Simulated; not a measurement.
La and Y sharing the La sites of LaFeSi

Level of theory: PBEsol, no spin polarisation, scalar-relativistic; plane waves to 420 eV (PAW set soft_2), k-mesh 4×4×4.

End member LaFeSi, relaxed:

```
Fe La Si
1.0
     4.04556   -4.04556    0.00000
     4.04556    4.04556    0.00000
     0.00000    0.00000    7.01522
Fe La Si
4 4 4
Direct
  0.50000 0.50000 0.00000
  0.00000 0.00000 0.00000
  0.00000 0.50000 0.00000
  0.50000 0.00000 0.00000
  0.25000 0.25000 0.68722
  0.75000 0.75000 0.68722
  0.25000 0.75000 0.31278
  0.75000 0.25000 0.31278
  0.25000 0.25000 0.15707
  0.75000 0.75000 0.15707
  0.25000 0.75000 0.84293
  0.75000 0.25000 0.84293
```

The end members, relaxed in this structure: La: 19.14 Å³ an atom; Y: 17.13 Å³ an atom. The 4 La sites of a small cell are then shared in one or more ways, and cell and atoms relax.

```
sites taken  mixing energy (meV a mixed site)  volume (Å³ an atom)  volume over the mean of the ends (%)
  1 La, 3 Y                                22                17.64                                   0.1
  2 La, 2 Y                                29                18.13                                   0.0
  3 La, 1 Y                                19                18.67                                   0.2
```

Every mixed cell lies above the end members, so without entropy the two would rather stay apart in this structure. As a regular solution, energy = Ω x (1 − x), this gives Ω of 99 to 116 meV a site; such a solution mixes fully above Ω/2k, here about 640 K, by these few small cells. The end members were relaxed in their own small cells and meshes; in the cell and mesh used here they stand at 0.11 and -0.02 GPa, so excess volumes under about 1 % aren't settled.

One relaxed mixed cell (La3YFe4Si4):

```
mixed
1.0
     4.0279   -4.0279    0.0004
     4.0277    4.0278    0.0002
     0.0005   -0.0002    6.9059
Fe Y La Si
4 1 3 4
Direct
  0.4990 0.5017 0.9978
  0.9990 0.0017 0.9979
  0.9990 0.5017 0.9978
  0.4990 0.0017 0.9978
  0.2491 0.2517 0.7050
  0.7491 0.7517 0.6803
  0.2490 0.7517 0.3198
  0.7490 0.2516 0.3198
  0.2490 0.2517 0.1582
  0.7490 0.7517 0.1588
  0.2490 0.7517 0.8369
  0.7491 0.2517 0.8369
```

Caveats: a metal with Cr, Mn, Fe, Co or Ni was run without spin, and may be magnetic; a small cell repeats its arrangement periodically, so this isn't a truly random crystal; the end members kept the symmetry of the structure while the mixed cells were free to distort, which can lower these; the end members relaxed to cells of unlike shape, which enters the mixing energy; an end member made by putting another element on the site need not exist, and other phases weren't compared.

Wall-clock times, where recorded: PBEsol single point (2 runs, 12 atoms), 1.3 s each; PBEsol cell relaxation (6 runs, 6 to 12 atoms), 3.6 to 23 s each. They ran on 8 threads of AMD EPYC 9R45 (Zen 5). Launch command: `dft run input.yaml --threads 8 --pin off --max-ram 14336MiB --backend cpu --events-out ev --progress --plain --runs-dir out`. This isn't a like-for-like benchmark. The hosts were shared, and the program was a development build.
